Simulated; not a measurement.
Input and command of a calculation (plane waves; scalar-relativistic PAW potentials unless the input names others):

```yaml
crystal:
  lattice:
    - [0.0, 4.0058460053, 4.0058460053]
    - [4.0058460053, 0.0, 4.0058460053]
    - [4.0058460053, 4.0058460053, 0.0]
  atoms:
    - { symbol: Na, position: [0.25, 0.25, 0.25] }
    - { symbol: Na, position: [0.75, 0.75, 0.75] }
    - { symbol: Na, position: [0.5, 0.5, 0.5] }
    - { symbol: Ga, position: [0.0, 0.0, 0.0] }
basis:
  ecutwfc: 420
kpoints:
  mp_grid: { grid: [10, 10, 10] }
hamiltonian:
  xc: pbe
scf:
  occupations: { method: gaussian, width: 0.1 }
  conv_thr: 0.3
  max_iter: 100
output:
  forces: true
  eigenvalues: true
  stress: true
```

```bash
dft run input.yaml --threads 1 --pin off --max-ram 1331MiB --backend cpu --events-out ev --progress --plain --runs-dir out
```

**Question.** What is wrong with this input?

**Answer.** The program refuses it, because of a keyword of another program (scf.conv_thr: not typed → 0.3). Without that key it is accepted.

Abridged log:
```
Error: YAML parse error: error: line 19 column 3: unknown field `conv_thr`, expected one of max_iter, algorithm, n_extra_bands, self_checks, convergence, lower_state_search, omitted_lower_state_checks, lower_solution_reach, mixing, occupations, eigensolver, initial_density, exx
  --> <input>:19:3
   |
17 | scf:
18 |   occupations: { method: gaussian, width: 0.1 }
19 |   conv_thr: 0.3
   |   ^ unknown field `conv_thr`, expected one of max_iter, algorithm, n_extra_bands, self_checks, convergence, lower_state_search, omitted_lower_state_checks, lower_solution_reach, mixing, occupations, eigensolver, initial_density, exx
20 |   max_iter: 100
21 | output:
   |
```